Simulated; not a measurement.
TaS$_{2}$ (CdI2 type)

```
TaS2
1.0
    3.36644     0.00000     0.00000
   -1.68322     2.91543     0.00000
    0.00000     0.00000     5.95434
Ta S
1 2
Direct
  0.00000   0.00000   0.00000
  0.33333   0.66667   0.25511
  0.66667   0.33333   0.74489
```

This relaxed cell (volume V₀) is scaled evenly in all directions, its shape held. The atoms relax within the cell's symmetry.

Calculation: r2SCAN+rVV10 (plane waves to 500 eV, PAW, scalar-relativistic). k mesh 16×16×8 (Γ-centred), Fermi-Dirac smearing 0.05 eV. Compression counts positive. Spin-orbit coupling is left out, though Ta is heavy. TaS2 is run without spin polarisation. TaS2 was relaxed with its symmetry unable to fall.

At one point of the scan the stress tensor (GPa) is:

```
    5.2      0.0      0.0
    0.0      5.2      0.0
    0.0      0.0      1.9
```

Problem. Which point is it?
A. V/V₀ = 0.940
B. V/V₀ = 0.970
C. V/V₀ = 0.955
D. V/V₀ = 0.985

Solution. A, V/V₀ = 0.940

(Under strain, the slope of the energy per volume gives the stress and its curvature an elastic modulus.)
